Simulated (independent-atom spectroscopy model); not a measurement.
## X-ray reflectivity of LiF / GaAs / MgF₂ / In₂O₃ / MgO

Simulated: specular X-ray reflectivity by Parratt recursion with Névot-Croce roughness and Henke factors; no beam divergence or background; θ is the grazing angle of incidence, not 2θ. Photon energy 6930.3 eV; layers from the top.

| layer | density (g/cm³) | thickness (nm) | roughness of its top (nm) |
| --- | --- | --- | --- |
| LiF | 2.29 | 21.6 | 0.39 |
| GaAs | 5.1 | 2.42 | 0.3 |
| MgF₂ | 2.74 | 20.9 | 0.81 |
| In₂O₃ | 6.42 | 3.28 | 0.13 |
| MgO | 3.58 | substrate | 0.34 |

| θ (°) | log₁₀ R |
| --- | --- |
| 0.07 | 0.00 |
| 0.09 | 0.00 |
| 0.11 | 0.00 |
| 0.13 | 0.00 |
| 0.15 | 0.00 |
| 0.17 | -0.01 |
| 0.19 | -0.01 |
| 0.21 | -0.01 |
| 0.23 | -0.01 |
| 0.25 | -0.02 |
| 0.27 | -0.07 |
| 0.29 | -0.38 |
| 0.31 | -0.33 |
| 0.33 | -0.95 |
| 0.35 | -0.54 |
| 0.37 | -0.57 |
| 0.39 | -0.90 |
| 0.41 | -1.91 |
| 0.43 | -1.88 |
| 0.45 | -1.53 |
| 0.47 | -1.72 |
| 0.49 | -1.74 |
| 0.51 | -1.36 |
| 0.53 | -1.19 |
| 0.55 | -1.25 |
| 0.57 | -1.56 |
| 0.59 | -2.34 |
| 0.61 | -2.91 |
| 0.63 | -2.13 |
| 0.65 | -2.01 |
| 0.67 | -2.11 |
| 0.69 | -2.05 |
| 0.71 | -1.82 |
| 0.73 | -1.71 |
| 0.75 | -1.77 |
| 0.77 | -2.06 |
| 0.79 | -2.78 |
| 0.81 | -3.70 |
| 0.83 | -2.63 |
| 0.85 | -2.40 |

The reflectivity stays below one half from 0.29° on. Away from its ends the grid shows 7 minima deeper than 0.02 in log₁₀ R, and log₁₀ R is -2.4 at 0.85°.
